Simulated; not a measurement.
**Property card for AlIr**

AlIr:
```xyz
2
Lattice="0.0000 2.4999 2.4999 2.4999 0.0000 2.4999 2.4999 2.4999 0.0000" Properties=species:S:1:pos:R:3 pbc="T T T"
Ir     0.0000     0.0000     0.0000
Al     2.4999     2.4999     2.4999
```

Space group Fm-3m (No. 225), rock salt; conventional cell a = b = c = 4.9998 Å, α = β = γ = 90.00°.

Method: PBEsol (plane waves, PAW). Geometry: relaxed at this level of theory. Other levels are named where they apply.

Cell and energy:

* **Volume per atom**: 15.62 Å³
* **Density**: 11.65 g/cm³
* **Formation energy from the elements (no fitted shifts)**: 0.041 eV/atom

Electronic structure:

* **Electronic character**: metallic (no gap) without spin–orbit coupling
* **Density of states at the Fermi level**: 0.04 states/eV per atom (mean over ±0.08 eV)
* **Gap with spin–orbit coupling**: about 0.13 eV on the mesh and path

Mechanics:

* **Bulk modulus (Birch–Murnaghan fit)**: 167 GPa
* **Pressure derivative B′**: 4.4
* **Elastic constants (relaxed ions, GPa)**: C11 = 344, C12 = 78.5, C44 = -87.8
* **Mechanical stability**: unstable (C has a negative eigenvalue)

Phonons:

Highest zone-centre frequency: 278 cm^-1
Zone-centre stability: no imaginary mode at Γ

The start of the workflow was typed in or built on a structure type; neither database checked (COD, Materials Project) lists it. This rock-salt cell is hypothetical: AlIr is known in the CsCl structure, and the negative C44 shows that rock salt is unstable to shear at this level. The PBEsol relaxation kept the symmetry of its start. No spin polarisation was allowed. As this level gives no gap, shear constants depend on the k-mesh and smearing (Fermi–Dirac, 0.1 eV here). As this level gives no gap, phonon frequencies hold no LO–TO term and depend on the k-mesh and smearing (Fermi–Dirac, 0.1 eV here). The references are the lowest solids computed at this level, not always the standard phases. Scalar-relativistic: spin–orbit coupling is off unless named, which matters more the heavier the elements.

Potentials: the later of the program's two PAW sets.
